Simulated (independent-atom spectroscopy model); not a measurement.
# X-ray reflectivity of HfN / Si

Model calculation of the specular X-ray reflectivity by Parratt recursion with Névot-Croce roughness and Henke factors; no beam divergence or background; θ is the grazing angle of incidence, not 2θ. Photon energy 17479.3 eV; layers from the top.

| layer | density (g/cm³) | thickness (nm) | roughness of its top (nm) |
| --- | --- | --- | --- |
| HfN | 13.18 | 4.68 | 0.72 |
| Si | 2.33 | substrate | 0.36 |

| θ (°) | log₁₀ R |
| --- | --- |
| 0.1 | -0.05 |
| 0.15 | -0.23 |
| 0.2 | -0.43 |
| 0.25 | -0.72 |
| 0.3 | -1.08 |
| 0.35 | -1.54 |
| 0.4 | -2.15 |
| 0.45 | -3.13 |
| 0.5 | -4.19 |
| 0.55 | -3.23 |
| 0.6 | -3.05 |
| 0.65 | -3.10 |
| 0.7 | -3.28 |
| 0.75 | -3.57 |
| 0.8 | -3.95 |
| 0.85 | -4.37 |
| 0.9 | -4.59 |
| 0.95 | -4.58 |
| 1 | -4.56 |
| 1.05 | -4.61 |
| 1.1 | -4.74 |
| 1.15 | -4.91 |
| 1.2 | -5.11 |
| 1.25 | -5.29 |
| 1.3 | -5.45 |
| 1.35 | -5.58 |
| 1.4 | -5.69 |
| 1.45 | -5.81 |
| 1.5 | -5.94 |
| 1.55 | -6.08 |
| 1.6 | -6.23 |
| 1.65 | -6.37 |
| 1.7 | -6.52 |
| 1.75 | -6.66 |
| 1.8 | -6.80 |
| 1.85 | -6.95 |
| 1.9 | -7.09 |
| 1.95 | -7.24 |
| 2 | -7.39 |
| 2.05 | -7.55 |
| 2.1 | -7.70 |
| 2.15 | -7.85 |
| 2.2 | -8.01 |
| 2.25 | -8.17 |
| 2.3 | -8.33 |
| 2.35 | -8.49 |
| 2.4 | -8.66 |
| 2.45 | -8.82 |
| 2.5 | -8.99 |

The reflectivity stays below one half from 0.2° on. Away from its ends the grid shows 2 minima deeper than 0.02 in log₁₀ R, and log₁₀ R is -9.0 at 2.5°.
